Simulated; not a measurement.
Swapping elements in the structure of MnTlCl₃

Level of theory: DFT PBE, scalar-relativistic, plane waves, PAW. Settings: 420 eV cutoff, 6×6×6 k-mesh, Gaussian smearing of 0.02 eV, collinear spin.

Starting point, cell and atoms relaxed:

```cif
data_structure
_symmetry_space_group_name_H-M 'P 1'
_symmetry_Int_Tables_number 1
_cell_length_a 5.0693
_cell_length_b 5.0693
_cell_length_c 5.0693
_cell_angle_alpha 90.000
_cell_angle_beta 90.000
_cell_angle_gamma 90.000
_cell_volume 130.27
loop_
_atom_site_label
_atom_site_type_symbol
_atom_site_fract_x
_atom_site_fract_y
_atom_site_fract_z
_atom_site_occupancy
Mn1 Mn 0.50000 0.50000 0.50000 1
Tl1 Tl 0.00000 0.00000 0.00000 1
Cl1 Cl 0.00000 0.50000 0.50000 1
Cl2 Cl 0.50000 0.50000 0.00000 1
Cl3 Cl 0.50000 0.00000 0.50000 1
```

Each substitution replaces an element on all its sites; cell and atoms are then relaxed within the symmetry of the start. The crystals needn't be the stable forms of their compositions. Lengths are those of the primitive cell. Mesh and smearing follow each crystal's size and gap, and collinear spin was kept, from parallel moments, in MnTlCl3, TlReCl3, MnBI3, MnTlBr3 alone; the others ran without spin polarisation.

Spin-orbit coupling is left out, which matters for the bands and energies of heavy elements.

(1) Give the relaxed structure after Mn→Re.

(2) Give the relaxed structure after Cl→Br.

Answers

(1)
```cif
data_structure
_symmetry_space_group_name_H-M 'P 1'
_symmetry_Int_Tables_number 1
_cell_length_a 4.9875
_cell_length_b 4.9875
_cell_length_c 4.9875
_cell_angle_alpha 90.000
_cell_angle_beta 90.000
_cell_angle_gamma 90.000
_cell_volume 124.07
loop_
_atom_site_label
_atom_site_type_symbol
_atom_site_fract_x
_atom_site_fract_y
_atom_site_fract_z
_atom_site_occupancy
Re1 Re 0.50000 0.50000 0.50000 1
Tl1 Tl 0.00000 0.00000 0.00000 1
Cl1 Cl 0.00000 0.50000 0.50000 1
Cl2 Cl 0.50000 0.50000 0.00000 1
Cl3 Cl 0.50000 0.00000 0.50000 1
```
Symmetry: Pm-3m, No. 221, cubic system. The conventional cell has a = 4.988 Å, b = 4.988 Å, c = 4.988 Å, α = 90.00°, β = 90.00°, γ = 90.00°. Re (site symmetry m-3m) has 6 Cl at 2.49 Å as nearest neighbours. Tl (site symmetry m-3m) is surrounded by 12 Cl at 3.53 Å. Cl (site symmetry 4/mmm) has 2 Re at 2.49 Å as nearest neighbours.

(2)
```cif
data_structure
_symmetry_space_group_name_H-M 'P 1'
_symmetry_Int_Tables_number 1
_cell_length_a 5.3509
_cell_length_b 5.3509
_cell_length_c 5.3509
_cell_angle_alpha 90.000
_cell_angle_beta 90.000
_cell_angle_gamma 90.000
_cell_volume 153.21
loop_
_atom_site_label
_atom_site_type_symbol
_atom_site_fract_x
_atom_site_fract_y
_atom_site_fract_z
_atom_site_occupancy
Mn1 Mn 0.50000 0.50000 0.50000 1
Tl1 Tl 0.00000 0.00000 0.00000 1
Br1 Br 0.00000 0.50000 0.50000 1
Br2 Br 0.50000 0.50000 0.00000 1
Br3 Br 0.50000 0.00000 0.50000 1
```
The structure is cubic, space group Pm-3m (No. 221). The conventional cell has a = 5.351 Å, b = 5.351 Å, c = 5.351 Å, α = 90.00°, β = 90.00°, γ = 90.00°. Around Mn (site symmetry m-3m) lie 6 Br at 2.68 Å. Tl (site symmetry m-3m) is surrounded by 12 Br at 3.78 Å. Br (site symmetry 4/mmm) has 2 Mn at 2.68 Å as nearest neighbours.

Cost: 7 of the runs behind this (inputs of 5 atoms) needed 13 to 63 s of wall time each (median 24 s), on 1 to 2 threads of AMD EPYC 7R43 (Zen 3) or Arm Neoverse V2. Launch command of the longest: `dft run input.yaml --threads 1 --pin off --max-ram 2560MiB --backend cpu --events-out ev --progress --plain --runs-dir out`. The hosts were shared, and the program was a development build.
